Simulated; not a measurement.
## Sn started on a Ga site next to a Ga vacancy in wurtzite GaN, 95 atoms, charge +1

Method: DFT, PBEsol, PAW, plane waves.

Command:

```sh
dft run in.yaml --threads 11 --pin off --max-ram 112100MiB --runs-dir r --events-out ev --progress --plain --backend cuda --devices 0, --max-vram 75GiB
```

The input less its lattice and atoms (starting moments on atoms near the defect: 1 μB in all):

```yaml
crystal:
  symmetry: { detect: false }
kpoints:
  mp_grid: { grid: [1, 1, 1], shift: [0.25, 0.25, 0.25] }
hamiltonian:
  xc: pbesol
total_charge: 1
magnetization:
  spin_polarized: true
scf:
  occupations: { method: fermi_dirac, width: 0.01 }
relax:
  f_tol: 0.03
  max_steps: 80
  escape_saddle: false
  adjacent_minimum: "off"
output:
  forces: true
  eigenvalues: true
  populations: true
  charged_corrections: { epsilon: 9.5 }
```

Start:

```
Ga N Sn
1.0
     9.54824    0.00000    0.00000
     0.00000   11.02535    0.00000
     0.00000    0.00000   10.37124
Ga N Sn
46 48 1
Direct
  0.16414 0.08325 0.24867
  0.16864 0.08085 0.74848
  0.00020 0.33076 0.25320
  0.99936 0.33368 0.74870
  0.50360 0.08371 0.24887
  0.49658 0.08394 0.74660
  0.33350 0.32965 0.75131
  0.16521 0.58694 0.25027
  0.16586 0.58545 0.74706
  0.99878 0.83653 0.24692
  0.99753 0.83503 0.75273
  0.83177 0.08469 0.24958
  0.83146 0.08323 0.74758
  0.66945 0.33503 0.24508
  0.66589 0.33232 0.74958
  0.50159 0.58677 0.25268
  0.49931 0.58341 0.75028
  0.33786 0.83030 0.24881
  0.33554 0.83081 0.75002
  0.83012 0.58516 0.24997
  0.83400 0.58742 0.75308
  0.66321 0.83136 0.24712
  0.66717 0.83208 0.74865
  0.99267 0.16561 0.50019
  0.99825 0.16725 0.99764
  0.33681 0.16832 0.50045
  0.33351 0.16786 0.00010
  0.16177 0.41547 0.49945
  0.16827 0.41653 0.99943
  0.00193 0.66550 0.50018
  0.99893 0.66582 0.99994
  0.66718 0.16620 0.49844
  0.66744 0.16279 0.99963
  0.49939 0.41855 0.00036
  0.33206 0.66310 0.50286
  0.33622 0.66226 0.99824
  0.16708 0.91424 0.49898
  0.16149 0.91814 0.99642
  0.83152 0.41802 0.49957
  0.83132 0.41566 0.99996
  0.67050 0.66653 0.49968
  0.66555 0.66404 0.99957
  0.49954 0.91538 0.49961
  0.49960 0.91862 0.99935
  0.83352 0.92019 0.50005
  0.83408 0.92111 0.00120
  0.99680 0.16660 0.18625
  0.00138 0.16700 0.68806
  0.33522 0.16603 0.19148
  0.33218 0.16831 0.68691
  0.16229 0.41751 0.18713
  0.16479 0.41582 0.68797
  0.99589 0.66668 0.19036
  0.00292 0.66766 0.68536
  0.66570 0.16653 0.18519
  0.66854 0.16739 0.68509
  0.50252 0.41705 0.18818
  0.49946 0.41812 0.69153
  0.33475 0.66750 0.18946
  0.33153 0.66900 0.68745
  0.16404 0.91634 0.18652
  0.16286 0.91498 0.68980
  0.82898 0.41857 0.18958
  0.83604 0.41654 0.68749
  0.66818 0.66807 0.18759
  0.67081 0.66680 0.69062
  0.50189 0.91465 0.18920
  0.49831 0.91583 0.68583
  0.83453 0.91537 0.18685
  0.83468 0.91675 0.69173
  0.16737 0.07880 0.44170
  0.16579 0.08494 0.94220
  0.00099 0.33344 0.43576
  0.00063 0.33433 0.93792
  0.49763 0.08415 0.43646
  0.49808 0.08371 0.93633
  0.33168 0.33501 0.43918
  0.33164 0.33476 0.93674
  0.16925 0.58560 0.43463
  0.16624 0.58683 0.93821
  0.99780 0.83302 0.43833
  0.99984 0.83249 0.93748
  0.83549 0.08319 0.43850
  0.83196 0.08409 0.93912
  0.66362 0.33317 0.44020
  0.66634 0.33150 0.93966
  0.50036 0.58357 0.43935
  0.49992 0.58343 0.93646
  0.33367 0.83471 0.43886
  0.33042 0.83551 0.94015
  0.83571 0.58380 0.43858
  0.83242 0.58521 0.93726
  0.66612 0.83422 0.43822
  0.66696 0.83148 0.93800
  0.50165 0.41999 0.50175
```

Steps:

| step | energy less the first (eV) | largest force component (eV/Å) |
| --- | --- | --- |
| start | 0.000 | 2.968 |
| 1 | -1.753 | 0.842 |
| 2 | -2.154 | 0.188 |
| 3 | -2.166 | 0.014 |

End:

```xyz
95
Lattice="9.5482 0.0000 0.0000 0.0000 11.0254 0.0000 0.0000 0.0000 10.3712" Properties=species:S:1:pos:R:3 pbc="T T T"
Ga    1.5674    0.9206    2.6094
Ga    1.5815    0.9135    7.7747
Ga    0.0032    3.6477    2.6118
Ga    9.5423    3.6714    7.7713
Ga    4.7954    0.9277    2.6144
Ga    4.7692    0.9169    7.7754
Ga    3.1513    3.6599    7.7837
Ga    1.6066    6.4595    2.6109
Ga    1.5853    6.4373    7.7708
Ga    9.5439    9.1917    2.5968
Ga    9.5444    9.1863    7.7816
Ga    7.9648    0.9091    2.5917
Ga    7.9587    0.9136    7.7842
Ga    6.3972    3.6373    2.5601
Ga    6.3836    3.6621    7.8038
Ga    4.7697    6.4881    2.5563
Ga    4.7711    6.4636    7.8023
Ga    3.1787    9.2130    2.5895
Ga    3.1779    9.1994    7.7836
Ga    7.9602    6.4340    2.5887
Ga    7.9558    6.4361    7.7827
Ga    6.3741    9.2073    2.5976
Ga    6.3634    9.1972    7.7821
Ga    9.5431    1.8307    5.1941
Ga    9.5462    1.8395   10.3646
Ga    3.1551    1.8042    5.1675
Ga    3.1778    1.8413   10.3596
Ga    1.5591    4.5907    5.1638
Ga    1.5850    4.6001   10.3490
Ga    9.5421    7.3516    5.1878
Ga    0.0017    7.3523   10.3680
Ga    6.3841    1.7881    5.2005
Ga    6.3648    1.8272   10.3651
Ga    4.7648    4.5943    0.0055
Ga    3.1510    7.3984    5.1967
Ga    3.1727    7.3646   10.3630
Ga    1.5760   10.1021    5.1909
Ga    1.5866   10.1146   10.3684
Ga    7.9836    4.6031    5.1964
Ga    7.9619    4.5982   10.3621
Ga    6.3916    7.3899    5.1952
Ga    6.3698    7.3595   10.3653
Ga    4.7710   10.1078    5.1911
Ga    4.7721   10.1148   10.3709
Ga    7.9648   10.1041    5.1923
Ga    7.9577   10.1054   10.3674
N     9.5432    1.8357    1.9486
N     9.5422    1.8369    7.1377
N     3.1827    1.6355    1.8910
N     3.1777    1.8303    7.1386
N     1.3962    4.7132    1.8781
N     1.5822    4.5995    7.1347
N     9.5454    7.3563    1.9510
N     9.5418    7.3511    7.1353
N     6.3764    1.8194    1.9457
N     6.3657    1.8377    7.1426
N     4.9485    4.6962    1.9209
N     4.7744    4.5990    7.2027
N     3.1756    7.3762    1.9454
N     3.1814    7.3571    7.1392
N     1.5803   10.1047    1.9490
N     1.5851   10.1031    7.1386
N     7.9702    4.5995    1.9428
N     7.9496    4.5975    7.1400
N     6.3836    7.3774    1.9462
N     6.3639    7.3543    7.1406
N     4.7788   10.1111    1.9539
N     4.7719   10.1065    7.1383
N     7.9608   10.1057    1.9480
N     7.9558   10.1062    7.1400
N     1.5651    0.8995    4.5479
N     1.5827    0.9227    9.7214
N     9.5306    3.6638    4.5479
N     9.5418    3.6723    9.7162
N     4.7760    0.9201    4.5558
N     4.7731    0.9231    9.7226
N     3.0674    3.6049    4.5523
N     3.1764    3.6784    9.7411
N     1.5909    6.4377    4.5529
N     1.5906    6.4410    9.7174
N     9.5418    9.1787    4.5442
N     9.5465    9.1880    9.7311
N     7.9648    0.9052    4.5416
N     7.9559    0.9171    9.7313
N     6.4416    3.6210    4.5148
N     6.3647    3.6715    9.7431
N     4.7694    6.5349    4.5144
N     4.7689    6.4403    9.7425
N     3.1740    9.2105    4.5408
N     3.1795    9.1991    9.7319
N     7.9479    6.4289    4.5428
N     7.9555    6.4342    9.7315
N     6.3676    9.2057    4.5453
N     6.3614    9.1944    9.7308
Sn    4.7265    4.5718    5.1149
```

The run converged.

Time: 9.6 s of wall time on one NVIDIA H100 with 11 processor threads, on a host shared with other runs; peak host memory 1.7 GiB.

Task: How much energy did the relaxation gain, and which atom moved most?

Result: 2.17 eV in 3 steps, from a start with small random displacements; atom 49 (N) moved 0.22 Å, the median atom 0.03 Å (drift of the whole cell removed).

The moment started at 1 μB and ended at 1.0 μB; no other spin state is shown. The program warned that the state may not be the lowest. The one k point has no symmetry partners, which can distort the end along one axis.
